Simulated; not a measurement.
Te2W:
```yaml
crystal:
  lattice:
    - [3.54375, 0.00000, 0.00000]
    - [-1.77187, 3.06898, 0.00000]
    - [0.00000, 0.00000, 14.29120]
  atoms:
    - { symbol: Te, position: [0.33333, 0.66667, 0.37575] }
    - { symbol: Te, position: [0.66667, 0.33333, 0.62425] }
    - { symbol: Te, position: [0.66667, 0.33333, 0.87575] }
    - { symbol: Te, position: [0.33333, 0.66667, 0.12425] }
    - { symbol: W, position: [0.33333, 0.66667, 0.75000] }
    - { symbol: W, position: [0.66667, 0.33333, 0.25000] }
```

Relaxed with r²SCAN+D4.

**Question.** Which orbitals make up the states near the band edges in r²SCAN+D4 in a plane-wave PAW code?

**Answer.** Top 1 eV of the valence band: W 5d 59 %, Te 5p 36 %. Bottom 1 eV of the conduction band: W 5d 70 %, Te 5p 22 %. Projections are on Löwdin-orthogonalised atomic valence shells; empty p or d shells of many metals are not among them.

**Question.** Tabulate the density of states.

**Answer.** States/eV per cell of 6 atoms, in 0.25 eV bins, energy from the valence-band maximum.

```csv
E (eV),total,Te 5p,W 5d,W 6s
-7.85,0.00,0.00,0.00,0.00
-7.60,0.00,0.00,0.00,0.00
-7.35,0.00,0.00,0.00,0.00
-7.10,0.00,0.00,0.00,0.00
-6.85,0.00,0.00,0.00,0.00
-6.60,0.01,0.01,0.00,0.00
-6.35,1.02,0.71,0.13,0.13
-6.10,2.10,1.43,0.28,0.26
-5.85,2.60,1.74,0.39,0.31
-5.60,3.91,2.54,0.68,0.46
-5.35,3.04,1.90,0.71,0.21
-5.10,5.84,4.08,1.41,0.10
-4.85,4.13,2.81,1.02,0.09
-4.60,3.07,2.06,0.58,0.17
-4.35,2.67,1.71,0.56,0.15
-4.10,5.36,3.40,1.34,0.18
-3.85,6.31,3.86,1.74,0.17
-3.60,3.36,2.16,0.95,0.06
-3.35,4.32,2.83,1.24,0.05
-3.10,5.25,3.25,1.73,0.04
-2.85,5.60,2.99,2.41,0.03
-2.60,3.86,1.97,1.73,0.03
-2.35,3.59,1.89,1.53,0.03
-2.10,7.61,4.54,2.64,0.03
-1.85,7.67,4.50,2.78,0.03
-1.60,7.26,4.11,2.79,0.04
-1.35,4.86,2.64,1.98,0.03
-1.10,3.35,1.37,1.84,0.01
-0.85,5.68,2.28,3.12,0.04
-0.60,6.19,2.31,3.52,0.10
-0.35,2.76,0.74,1.85,0.05
-0.10,0.57,0.11,0.42,0.01
0.15,0.00,0.00,0.00,0.00
0.40,0.00,0.00,0.00,0.00
0.65,0.00,0.00,0.00,0.00
0.90,0.00,0.00,0.00,0.00
1.15,1.30,0.27,0.89,0.06
1.40,3.78,0.84,2.60,0.11
1.65,6.59,1.40,4.74,0.17
1.90,8.55,1.96,5.86,0.31
2.15,7.19,2.02,4.48,0.20
2.40,5.20,2.13,2.59,0.05
2.65,6.45,2.72,3.11,0.04
2.90,4.33,2.04,1.83,0.05
3.15,3.11,1.36,1.13,0.24
3.40,3.49,1.72,1.09,0.30
3.65,5.63,2.55,2.13,0.28
3.90,4.82,1.88,1.60,0.56
4.15,3.68,1.46,1.15,0.46
4.40,2.77,0.97,0.77,0.43
4.65,2.11,0.62,0.44,0.47
4.90,2.09,0.57,0.41,0.44
5.15,1.55,0.36,0.21,0.39
5.40,1.14,0.24,0.09,0.34
```

Space group P6_3/mmc. The first step of the workflow began from a Materials Project structure, measured or hypothetical; the Crystallography Open Database copy checked does not list it. COD files the formula under space group No. 31. Whether it is the stable phase at ambient conditions was not checked. The r²SCAN+D4 relaxation kept the symmetry of its start; whether a distortion lowers the energy is not shown. The run is not spin-polarised. Scalar-relativistic: spin–orbit coupling is off unless named, which matters more the heavier the elements.

Potentials: the later of the program's two PAW sets.
